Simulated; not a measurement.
## LuRu₂Si₂ (ThCr2Si2-type structure)

Method: PBE with spin–orbit coupling; two-component spinors; PAW, 420 eV, Γ-centred 10×10×10 mesh, 0.05 eV Gaussian smearing; PAW files: the program's generated set soft_2.

```
Lu Ru Si
1.0
    -2.07739    2.07739    4.74069
     2.07739   -2.07739    4.74069
     2.07739    2.07739   -4.74069
Lu Ru Si
1 2 2
Direct
  0.00000 0.00000 0.00000
  0.75000 0.25000 0.50000
  0.25000 0.75000 0.50000
  0.37035 0.37035 0.00000
  0.62965 0.62965 0.00000
```

The database's entry of this formula in the relaxed cell's space group, I4/mmm, has axes of 4.131 × 4.131 × 9.411 Å and 16.06 Å³/atom (2000), the relaxed one 4.155 × 4.155 × 9.481 Å and 16.37.

The run above is the reference. The same cell was run again with other input settings; several of them aren't fit for production, so the rows show the settings' effect and aren't properties of the material.

```tsv
keys changed	outcome	ΔE (meV/atom)	P (GPa)	gap on the mesh (eV)	cell moment (μB)	largest force component (eV/Å)	SCF iterations	rough core-seconds	new warnings
none (reference)	converged	0.0	0.0	metal	0.00 (no moment typed)	0.000	–	–	–
scf.lower_state_search: "light"; scf.occupations.method: "gaussian" → "fermi_dirac"; scf.occupations.width: 0.05 → 0.3	converged	1.1	0.7	metal	0.00 (no moment typed)	0.308	11	150	–
scf.initial_density.chi_scale: 0.1; kpoints.mp_grid.grid: [10, 10, 10] → [15, 15, 15]	converged	-0.4	0.0	metal	0.00 (no moment typed)	0.002	11	400	–
basis.ecutrho_ratio: 4 → 6; scf.occupations.width: 0.05 → null; scf.occupations.method: "gaussian" → "tetrahedron_uncorrected"; scf.mixing.preconditioner: "none"	converged	6.7	0.1	metal	0.00 (no moment typed)	0.008	12	180	band table not solved further
scf.occupations.method: "gaussian" → "cold"; scf.occupations.width: 0.05 → 0.005	converged	0.0	0.0	metal	0.00 (no moment typed)	0.004	11	150	–
accuracy: "low"	converged	0.0	0.0	metal	0.00 (no moment typed)	0.000	11	250	–
```

ΔE is the energy with the smearing extrapolated to zero. It is left out where the change alters the Hamiltonian or the spin treatment. The varied runs start from atomic densities (corrected by the program's trained start where that serves), with the default search for lower states unless a row changes it.

Q: What happens with these changes: scf.mixing.algorithm: "msr1"; scf.mixing.beta: 0.3; kpoints.mp_grid.grid: [10, 10, 10] → [15, 15, 15]; hamiltonian.xc: "pbe" → "lda"?

A: outcome converged, P (GPa) -9.1, gap on the mesh (eV) metal, cell moment (μB) 0.00 (no moment typed), largest force component (eV/Å) 0.343, SCF iterations 11, rough core-seconds 700.

Q: What happens with these changes: hamiltonian.hubbard: {"sites": [{"species": "Ru", "l": "d", "u_eff": 8.0}], "double_counting": "amf"}?

A: outcome converged, P (GPa) 3.0, gap on the mesh (eV) metal, cell moment (μB) 0.00 (no moment typed), largest force component (eV/Å) 0.010, SCF iterations 15, rough core-seconds 400, new warnings filled band counts differ across k points.

Hardware used for the timed runs behind this: 4 threads of Arm Neoverse V2. The hosts were shared, and the program was a development build.
